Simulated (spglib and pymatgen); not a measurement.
Space group P-3m1 (No. 164); a = b = 3.8242 Å, c = 6.7183 Å, α = β = 90.00°, γ = 120.00°

| atom | site | symmetry | x | y | z |
|---|---|---|---|---|---|
| Ti | 1a | -3m. | 0.0000 | 0.0000 | 0.0000 |
| Te | 2d | 3m. | 0.3333 | 0.6667 | 0.2502 |

Task: How many optical modes are there at Γ, of which symmetry, and which show in IR and Raman spectra?

Result: Point group -3m, 3 atoms in the primitive cell, 9 modes. Γ = A1g + Eg + 2A2u + 2Eu. Acoustic: A2u + Eu. IR active: A2u + Eu. Raman active: A1g + Eg. Silent: none. (Labels as in phonopy's character tables, standard setting.)

Coordinates from mp-1907 of the Materials Project (computed, not measured). (spglib and pymatgen; tolerance 0.01 Å.)
